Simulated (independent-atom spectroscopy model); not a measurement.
Calculated thin-foil intensities (RBEB ionisation, xraylib yields and rates) for an ideal detector. Only a fixed set of main lines is modelled (Kα, Kβ; from Sc Lℓ, Lη, Lα, Lβ1-4,6,15, Lγ1-3; from Gd Mα and Mβ, which are rough), and Siegbahn partners within 80 eV are merged at their weighted mean. Lines under 0.5 % are left out. Conditions: 200 keV beam, spectrum up to 20 keV.

Task: Which composition gives this spectrum?

```
energy (keV)  relative intensity
       0.811                 6.2
       0.831                 1.5
       0.929               100.0
       0.949                25.7
       0.957                 5.0
       0.984                 2.1
       1.022                 5.1
       1.098                96.3
       1.125                43.9
       1.193                 5.4
       1.291                66.8
       1.328                25.3
       5.743                 4.1
       6.491                97.0
       6.534                 1.1
       7.204                 8.2
       7.248                42.7
       7.370                11.4
       7.374                0.96
       7.636                16.4
       8.041                95.5
       8.426                 7.5
       8.737                 4.8
       8.905                12.8
       9.243                88.7
      10.263                12.5
```

In this model the signal per atom, relative to the largest, is 1.00 for the peak at 0.929, 0.963 for the peak at 1.098, 0.970 for the peak at 6.491.

A. Dy₂Ga₅Cu₁₂
B. Dy₃Ga₄Cu₂
C. Dy₂Ga₃Cu
D. DyGaCu

Result: D. Assignments: 0.811 Cu Lℓ, 0.831 Cu Lη, 0.929 Cu Lα1,2, 0.949 Cu Lβ1, 0.957 Ga Lℓ, 0.984 Ga Lη, 1.022 Cu Lβ3,4, 1.098 Ga Lα1,2, 1.125 Ga Lβ1, 1.193 Ga Lβ3,4, 1.291 Dy Mα1,2, 1.328 Dy Mβ, 5.743 Dy Lℓ, 6.491 Dy Lα1,2, 6.534 Dy Lη, 7.204 Dy Lβ4, 7.248 Dy Lβ1, 7.370 Dy Lβ3, 7.374 Dy Lβ6, 7.636 Dy Lβ2,15, 8.041 Cu Kα1,2, 8.426 Dy Lγ1, 8.737 Dy Lγ2,3, 8.905 Cu Kβ1,3, 9.243 Ga Kα1,2, 10.263 Ga Kβ1,3. Intensity over signal per atom gives Cu 100.0/1.00 ≈ 100, Ga 96.3/0.963 ≈ 100, Dy 97.0/0.970 ≈ 100, in the ratio 1 : 1 : 1.
